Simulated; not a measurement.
ScRu (CsCl type, Pm-3m) under volume change, PBE in a plane-wave PAW code, scaled uniformly.

```tsv
V (Å³/atom)	E − E(relaxed) (meV/atom)	P (GPa)
15.059	69.5	16.20
15.555	29.2	9.95
16.051	6.9	4.59
16.548	0.0	0.00
17.044	6.2	-3.94
17.541	23.8	-7.31
18.037	51.0	-10.20
```

Q: What does a third-order Birch–Murnaghan fit give for V₀, B₀ and B′?

A: V₀ = 16.55 Å³/atom, B₀ = 141 GPa, B′ = 4.1.

The workflow started from an entry of the Crystallography Open Database (COD). Whether it is the stable phase at ambient conditions was not checked. Symmetry was held in the PBE relaxation; its stability against distortions is not shown here. The run is not spin-polarised.

Potentials: the later of the program's two PAW sets.
